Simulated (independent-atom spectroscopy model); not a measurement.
Simulated ion backscattering from a thin film (Rutherford cross sections with L'Ecuyer screening, mean atomic weights, no energy loss or resonances); ideal resolution, and atoms about as light as the ion give no peak. Conditions: 0.2 MeV ¹H ions, scattering angle 120°.

Task: Which composition gives this spectrum?

```csv
energy (keV),relative intensity
165.5,35.5
176.6,20.0
187.8,100.0
```

In this model the signal per atom, relative to the largest, is 0.133 for the peak at 165.5, 0.300 for the peak at 176.6, 1.00 for the peak at 187.8.

A. MgTi₄O₈
B. MgTi₂O₄
C. Mg₂TiO₄
D. Mg₂Ti₃O₈

Result: D. Assignments: 165.5 O, 176.6 Mg, 187.8 Ti. Intensity over signal per atom gives O 35.5/0.133 ≈ 270, Mg 20.0/0.300 ≈ 67, Ti 100.0/1.00 ≈ 100, in the ratio 8 : 2 : 3.
